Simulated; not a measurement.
A starting guess for C:

```xyz
4
Lattice="-2.1659 2.1659 1.2435 2.1659 -2.1659 1.2435 2.1659 2.1659 -1.2435" Properties=species:S:1:pos:R:3 pbc="T T T"
C      0.7761     0.7761     0.0000
C     -1.3898     1.3898     1.2435
C      1.3898    -1.3898     1.2435
C      1.3898     1.3898     1.2435
```

What pressure and largest force component does plane-wave PAW r²SCAN find here?

9.5 GPa and 0.44 eV/Å.

Cell and atoms are relaxed under the start's symmetry. What changes?

The volume grows by 2.1 % and the energy changes by -6 meV/atom; space group I4/mmm. Structure at the end of this first relaxation, on an 11×11×11 k-mesh:
```xyz
4
Lattice="-2.1824 2.1824 1.2508 2.1824 -2.1824 1.2508 2.1824 2.1824 -1.2508" Properties=species:S:1:pos:R:3 pbc="T T T"
C      0.7870     0.7870     0.0000
C     -1.3954     1.3954     1.2508
C      1.3954    -1.3954     1.2508
C      1.3954     1.3954     1.2508
```

The start of the workflow was typed in or built on a structure type; the Crystallography Open Database copy checked does not list it. It is not the phase usual at ambient conditions (space group No. 194, 227). Symmetry was held in the r²SCAN relaxation; whether a distortion lowers the energy is not shown.

Potentials: the later of the program's two PAW sets.
